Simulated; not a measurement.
AgI:
```xyz
2
Lattice="0.0000 2.9500 2.9500 2.9500 0.0000 2.9500 2.9500 2.9500 0.0000" Properties=species:S:1:pos:R:3 pbc="T T T"
Ag     0.0000     0.0000     0.0000
I      2.9500     2.9500     2.9500
```

Cartesian axes are those of the cell as given.

Q: Give the high-frequency dielectric tensor and the Born effective charge tensors of the independent atoms from DFPT, the unnamed program at the LDA level (PAW).

A: 
ε∞:
```
8.75  0.00  0.00
0.00  8.75  0.00
0.00  0.00  8.75
```
Z* of atom 1 (Ag), rows: field, columns: displacement, in e:
```
1.66  0.00  0.00
0.00  1.66  0.00
0.00  0.00  1.66
```
Z* of atom 2 (I), rows: field, columns: displacement, in e:
```
-1.66   0.00   0.00
 0.00  -1.66   0.00
 0.00   0.00  -1.66
```

Space group Fm-3m (rock salt). This is a known high-pressure phase of the composition, computed here at zero pressure and temperature. Symmetry was held in the LDA relaxation; phonons show weakly imaginary modes. No spin polarisation was allowed. Spin–orbit coupling is left out wherever it is not named.

Potentials: the earlier of the program's two PAW sets. The files were generated under PBE; for other functionals the program regenerates the frozen cores, and for LDA and PBEsol the local potential too.
